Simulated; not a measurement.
MgCN₂ in space group R-3m (No. 166; Mg on 3a, C on 3b, N on 6c), DFT-PBEsol with PAW potentials, all energies at zero smearing, with the estimated change up to a 700 eV cutoff added, with one set of potentials and settings (totals compare only within such a set). Cell of 4 atoms (1 Mg, 1 C, 2 N): -2918.327 eV.

```json
[
 {"element": "Mg", "reference phase": "P6_3/mmc, 2 atoms in the cell", "E (eV/atom)": "-1912.0511"},
 {"element": "C", "reference phase": "P6_3/mmc, 4 atoms in the cell", "E (eV/atom)": "-246.6950"},
 {"element": "N", "reference phase": "P2_13, 8 atoms in the cell", "E (eV/atom)": "-378.4882"}
]
```

Formation energy per atom, worked out: (-2918.327 − 1×(-1912.0511) − 1×(-246.6950) − 2×(-378.4882))/4 = -0.651 eV/atom (-63 kJ per mol of atoms), at 0 K, without zero-point energy or fitted corrections.

The first step of the workflow began from a Materials Project structure, measured or hypothetical; the Crystallography Open Database copy checked does not list it. Whether it is the stable phase at ambient conditions was not checked. Symmetry was held in the PBEsol relaxation; of distortions, only those at the zone centre were tested. The references are the lowest solids computed at this level, not always the standard phases (solids in place of the gases).

Potentials: the later of the program's two PAW sets.
